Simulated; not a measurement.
A starting guess for TePb:

```
CELL_PARAMETERS angstrom
      0.00000     3.31761     3.31761
      3.31761     0.00000     3.31761
      3.31761     3.31761     0.00000
ATOMIC_POSITIONS crystal
  Te 0.00000 0.00000 0.00000
  Pb 0.50000 0.50000 0.50000
```

Problem. What pressure does plane-wave PAW PBE find here?

Solution. -1.1 GPa.

Problem. Cell and atoms are relaxed under the start's symmetry. What changes?

Solution. The volume shrinks by 2.9 % and the energy changes by -4 meV/atom; space group Fm-3m. Structure at the end of this first relaxation, on a coarse k-mesh:
```
CELL_PARAMETERS angstrom
      0.00000     3.28499     3.28499
      3.28499     0.00000     3.28499
      3.28499     3.28499     0.00000
ATOMIC_POSITIONS crystal
  Te 0.00000 0.00000 0.00000
  Pb 0.50000 0.50000 0.50000
```

Symmetry was held in the PBE relaxation. Scalar-relativistic: spin–orbit coupling is off unless named, which matters more the heavier the elements.

Potentials: the later of the program's two PAW sets.
